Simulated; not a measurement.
With plane-wave PAW r²SCAN, Ta$_{2}$SnN in the hexagonal phase (P6_3/mmc; Sn on 2d, Ta on 4f, N on 2a) relaxes to a = 3.260 Å, c = 13.447 Å. N has 6 nearest neighbours from 2.17 Å (octahedral). Its formation energy from the elements is -0.41 eV/atom, with no fitted shifts.

Electronic character: metallic (no gap). Gap from r²SCAN with spin–orbit coupling: none (metallic).

A fit over volumes from 0.91 to 1.09 times the relaxed one gives a bulk modulus of 164 GPa. This is rough: c varies unevenly with volume (it drops from 13.45 to 13.27 Å on 3% expansion), and the elastic constants at the relaxed volume imply a higher bulk modulus. The relaxed-ion elastic constants in GPa are C11 = 201, C12 = 161, C13 = 167, C33 = 288, C44 = 72.0. The elastic constants imply a Debye temperature near 233 K. Bader charges are Sn -0.65, Ta +1.26, N -1.86 e.

The start of the workflow was typed in or built on a structure type; neither database checked (COD, Materials Project) lists it. Its standing as an ambient phase is unchecked. The r²SCAN relaxation kept the symmetry of its start; its stability against distortions is not shown here. No spin polarisation was allowed. As this level gives no gap, shear constants depend on the k-mesh and smearing (Fermi–Dirac, 0.1 eV here). On the denser mesh and wider smearing of the elastic run this cell carries a stress of 0.3 GPa. The references are the lowest solids computed at this level, not always the standard phases (solids in place of the gases). Spin–orbit coupling is left out wherever it is not named.

Potentials: the earlier of the program's two PAW sets. The files were generated under PBE; for other functionals the program regenerates the frozen cores, and for LDA and PBEsol the local potential too.
